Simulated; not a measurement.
With HSE06 in a plane-wave PAW code, NbN in the hexagonal phase (P-6m2; Nb on 1a, N on 1f) relaxes to a = 2.934 Å, c = 2.860 Å. Nb has 6 nearest neighbours from 2.22 Å (trigonal prismatic); N has 6 nearest neighbours from 2.22 Å (trigonal prismatic).

Electronic character: no gap, with almost no states at the Fermi level (zero-gap or semimetallic).

An equation-of-state fit gives a bulk modulus of 350 GPa. Bader charges are Nb +1.62, N -1.62 e.

A made-up cell: these elements were put on the sites of a structure type; the Crystallography Open Database files this formula in space group No. 187, but the cells were not matched. It is not the phase usual at ambient conditions (space group No. 225). Symmetry was held in the HSE06 relaxation; its stability against distortions is not shown here. The run is not spin-polarised. The hybrid run found no gap, on a coarse k-mesh. Spin–orbit coupling is left out wherever it is not named.

Potentials: the later of the program's two PAW sets.
